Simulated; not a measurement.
ZnCu2GeS4 in space group I-4 (No. 82; Pearson symbol tI16) under volume change, LDA (plane waves, PAW), shape and atoms relaxed at each volume.

```json
[
 {"V (Å³/atom)": "16.029", "E − E(relaxed) (meV/atom)": "50.4", "P (GPa)": "11.14", "gap on the k-mesh (eV)": "1.07"},
 {"V (Å³/atom)": "16.558", "E − E(relaxed) (meV/atom)": "21.0", "P (GPa)": "6.77", "gap on the k-mesh (eV)": "0.95"},
 {"V (Å³/atom)": "17.086", "E − E(relaxed) (meV/atom)": "5.0", "P (GPa)": "3.09", "gap on the k-mesh (eV)": "0.80"},
 {"V (Å³/atom)": "17.614", "E − E(relaxed) (meV/atom)": "0.0", "P (GPa)": "0.00", "gap on the k-mesh (eV)": "0.67"},
 {"V (Å³/atom)": "18.143", "E − E(relaxed) (meV/atom)": "(withheld)", "P (GPa)": "(withheld)", "gap on the k-mesh (eV)": "(withheld)"},
 {"V (Å³/atom)": "18.671", "E − E(relaxed) (meV/atom)": "(withheld)", "P (GPa)": "(withheld)", "gap on the k-mesh (eV)": "(withheld)"},
 {"V (Å³/atom)": "19.200", "E − E(relaxed) (meV/atom)": "35.6", "P (GPa)": "-6.62", "gap on the k-mesh (eV)": "0.31"}
]
```

**Question.** Complete the blanks.

**Answer.** 
- 18.143, E − E(relaxed) (meV/atom): 4.4
- 18.143, P (GPa): -2.60
- 18.143, gap on the k-mesh (eV): 0.54
- 18.671, E − E(relaxed) (meV/atom): 16.7
- 18.671, P (GPa): -4.78
- 18.671, gap on the k-mesh (eV): 0.42

**Question.** What does a third-order Birch–Murnaghan fit give for V₀, B₀ and B′?

**Answer.** V₀ = 17.61 Å³/atom, B₀ = 94.3 GPa, B′ = 4.8.

**Question.** How does the gap respond to pressure near equilibrium?

**Answer.** dE_g/d ln V ≈ -4.3 eV, so dE_g/dP = −(dE_g/d ln V)/B₀ ≈ 45 meV/GPa (for the gap sampled on this mesh).

The LDA relaxation kept the symmetry of its start. The run is not spin-polarised. Scalar-relativistic: spin–orbit coupling is off unless named, which matters more the heavier the elements.

Potentials: the later of the program's two PAW sets.
